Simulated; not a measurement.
MoS₂ trilayer: three layers, with vacuum between their periodic images (space group P-6m2)

```yaml
crystal:
  lattice:
    - [3.12150, 0.00000, 0.00000]
    - [-1.56075, 2.70330, 0.00000]
    - [0.00000, 0.00000, 27.64768]
  atoms:
    - { symbol: Mo, position: [0.33333, 0.66667, 0.00000] }
    - { symbol: Mo, position: [0.66667, 0.33333, 0.78171] }
    - { symbol: Mo, position: [0.66667, 0.33333, 0.21829] }
    - { symbol: S, position: [0.66667, 0.33333, 0.05622] }
    - { symbol: S, position: [0.66667, 0.33333, 0.94378] }
    - { symbol: S, position: [0.33333, 0.66667, 0.83795] }
    - { symbol: S, position: [0.33333, 0.66667, 0.16205] }
    - { symbol: S, position: [0.33333, 0.66667, 0.27442] }
    - { symbol: S, position: [0.33333, 0.66667, 0.72558] }
```

The atoms are displaced by Q × the pattern below (from a DFPT mode at Γ, largest move 1; Q in Å), at fixed cell. It is one choice among 2 degenerate patterns.

```
atom      x       y      z
----  -----  ------  -----
Mo1   0.000   0.006  0.000
Mo2   0.000   0.004  0.000
Mo3   0.000   0.004  0.000
S4    0.000   0.005  0.000
S5    0.000   0.005  0.000
S6    0.000  -1.000  0.000
S7    0.000  -1.000  0.000
S8    0.000   0.975  0.000
S9    0.000   0.975  0.000
```

Level of theory: LDA (plane waves to 420 eV, PAW, scalar-relativistic). k mesh 12×12×2 (Γ-centred), Fermi-Dirac smearing 0.05 eV. Energies are smeared free energies. MoS2 is run without spin polarisation. MoS2 was relaxed with its symmetry unable to fall. This structure of MoS2 comes from the Materials Project and wasn't matched to a measured cell, so whether it has been observed is unchecked; the measured ambient cells at hand have space group No. 194. ΔE is measured from the undisplaced structure.

| Q (Å) | ΔE (meV/cell) |
|---|---|
| -0.1000 | 192.9 |
| -0.0833 | 134.0 |
| -0.0667 | 85.7 |
| -0.0500 | 48.2 |
| -0.0333 | 21.4 |
| -0.0167 | 5.4 |
| 0.0000 | 0.0 |
| 0.0167 | 5.4 |
| 0.0333 | 21.4 |
| 0.0500 | withheld |
| 0.0667 | 85.4 |
| 0.0833 | 133.4 |
| 0.1000 | 191.9 |

Problem. Fit a polynomial form (powers 2, 3, 4) to the given rows and predict ΔE at Q = 0.0500.

Solution. Least squares on the 12 given rows: ΔE = (19270)·Q² + (-503.7)·Q³ + (-2268)·Q⁴, in meV/cell with Q in Å; root-mean-square residual 0.08 meV/cell. At 0.0500 the fit gives 48.1 meV/cell; the calculation gives 48.1 meV/cell, the same to the digits shown. The quadratic term alone would give 48.2 meV/cell.

(For displaced atoms, the force is minus the slope of the energy, and its curvature is a force constant, which sets phonon frequencies.)
